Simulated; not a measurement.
Relaxed Mg3Sb2 (A-La2O3 type, space group P-3m1):

```
Mg3Sb2
1.0
    4.55062     0.00000     0.00000
   -2.27531     3.94095     0.00000
    0.00000     0.00000     7.18045
Sb Mg
2 3
Direct
  0.33333   0.66667   0.22415
  0.66667   0.33333   0.77585
  0.00000   0.00000   0.00000
  0.33333   0.66667   0.63260
  0.66667   0.33333   0.36740
```

In this cell atom 1 (Sb, nearest neighbour Mg at 2.821 Å; its periodic images, 4.6 Å or more away, move with it) is moved by s along Cartesian [110], unit vector (0.707, 0.707, 0.000); all other atoms and the cell stay fixed.

All values below come from PBEsol (plane waves to 420 eV, PAW, scalar-relativistic). k mesh 10×10×6 (Γ-centred), Fermi-Dirac smearing 0.05 eV. Energies are smeared free energies. Mg3Sb2 was relaxed with its symmetry unable to fall. Spin-orbit coupling is left out, though Sb is heavy. The PAW data are the program's earlier set. The zero of ΔE is the undisplaced structure.

```json
[
 {"s (Å)": "-0.560", "ΔE (meV/cell)": "923"},
 {"s (Å)": "-0.448", "ΔE (meV/cell)": "544"},
 {"s (Å)": "-0.336", "ΔE (meV/cell)": "284"},
 {"s (Å)": "-0.224", "ΔE (meV/cell)": "118"},
 {"s (Å)": "-0.112", "ΔE (meV/cell)": "28"},
 {"s (Å)": "0.000", "ΔE (meV/cell)": "0"},
 {"s (Å)": "0.112", "ΔE (meV/cell)": "26"},
 {"s (Å)": "0.224", "ΔE (meV/cell)": "102"},
 {"s (Å)": "0.336", "ΔE (meV/cell)": "228"},
 {"s (Å)": "0.448", "ΔE (meV/cell)": "407"},
 {"s (Å)": "0.560", "ΔE (meV/cell)": "withheld"}
]
```

### Question
Fit a polynomial form (powers 2, 3, 4) to the given rows and predict ΔE at s = 0.560.

### Answer
Least squares on the 10 given rows: ΔE = (2121)·s² + (-762.1)·s³ + (1255)·s⁴, in meV/cell with s in Å; root-mean-square residual 0.7 meV/cell. At 0.560 the fit gives 655 meV/cell; the calculation gives 643 meV/cell, so the extrapolation is off by 12 (+1.9 %). The quadratic term alone would give 665 meV/cell.

(A displaced cell: forces are minus the slopes of the energy, force constants its curvatures, and phonons follow from these.)
